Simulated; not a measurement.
A starting guess for SrGaHO₂:

```xyz
5
Lattice="3.8985 0.0000 0.0000 0.0000 3.8985 0.0000 0.0000 0.0000 3.6406" Properties=species:S:1:pos:R:3 pbc="T T T"
Sr     1.9492     1.9492     1.8203
Ga     0.0000     0.0000     0.0000
O      1.9492     0.0000     0.0000
O      0.0000     1.9492     0.0000
H      0.0000     0.0000     1.8203
```

Question: What pressure does PBE (plane waves, PAW) find here?

Answer: 6.6 GPa.

Question: Cell and atoms are relaxed under the start's symmetry. What changes?

Answer: The volume grows by 4.5 % and the energy changes by -13 meV/atom; space group P4/mmm. Structure at the end of this first relaxation, on a coarse k-mesh:
```xyz
5
Lattice="3.9937 0.0000 0.0000 0.0000 3.9937 0.0000 0.0000 0.0000 3.6268" Properties=species:S:1:pos:R:3 pbc="T T T"
Sr     1.9968     1.9968     1.8134
Ga     0.0000     0.0000     0.0000
O      1.9968     0.0000     0.0000
O      0.0000     1.9968     0.0000
H      0.0000     0.0000     1.8134
```

The start of the workflow was typed in or built on a structure type; neither database checked (COD, Materials Project) lists it. Whether it is the stable phase at ambient conditions was not checked. Symmetry was held in the PBE relaxation; whether a distortion lowers the energy is not shown.

Potentials: the earlier of the program's two PAW sets.
